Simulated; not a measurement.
**La3In: stiffness from a series of strains**

```xyz
4
Lattice="5.0854 0.0000 0.0000 0.0000 5.0854 0.0000 0.0000 0.0000 5.0854" Properties=species:S:1:pos:R:3 pbc="T T T"
La    0.0000    2.5427    2.5427
La    2.5427    0.0000    2.5427
La    2.5427    2.5427    0.0000
In    0.0000    0.0000    0.0000
```

Atoms are numbered in the order listed.

The geometry is COD entry 1538828, unchecked; take it as a test cell.

Spin–orbit coupling is left out, though it moves levels of the heavy atoms by tenths of an eV or more.

Computed with DFT, PBEsol, all-electron LAPW, scalar-relativistic.

The runs use a Γ-centred 7×7×7 k mesh, Fermi–Dirac smearing of 0.05 eV, basis error target 1 meV/atom, no spin polarisation.

The strain is applied along the Cartesian axes of the cell as listed (the other components stay zero). Fractional coordinates are held (clamped ions).

σ is the change of stress from the unstrained cell, whose pressure is -2.63 GPa (positive in compression); in σ tension is positive, so slopes are stress–strain coefficients at that pressure. In a metal the k mesh adds noise.

Only quantities that a quadratic follows smoothly over the whole series are listed; rougher ones are left out.

| εzz | σzz (GPa) | σxx (GPa) |
| --- | --- | --- |
| -0.0200 | -1.05 | -0.52 |
| -0.0100 | -0.51 | -0.25 |
| 0.0000 | 0.00 | 0.00 |
| 0.0200 | 0.98 | 0.45 |

Question: Fit the series and read off the stiffness at zero strain.

Answer: Least-squares fits y = p0 + p1 x + p2 x² to the rows give σzz (GPa): p1 = 50.7, p2 = -93; σxx (GPa): p1 = 24.2, p2 = -89. So C11 = 51 GPa and C12 = 24 GPa, which gives B = (C11 + 2 C12)/3 = 33 GPa.

Question: One run, at εzz = 0.0100, is withheld. Predict its row.

Answer: The fits give 0.50, 0.23; the run gave 0.50, 0.23.

Timing: 5 timed runs behind this (inputs of 4 atoms) took 33 to 74 s of wall time each (median 35 s), on one thread of Arm Neoverse V1 or Intel Xeon 6975P-C (Granite Rapids). Launch command: `dft run input.yaml --threads 1 --pin off --max-ram 4096MiB --backend cpu --events-out ev --progress --plain --runs-dir out`. The hosts were shared with other jobs. The program was a development build.
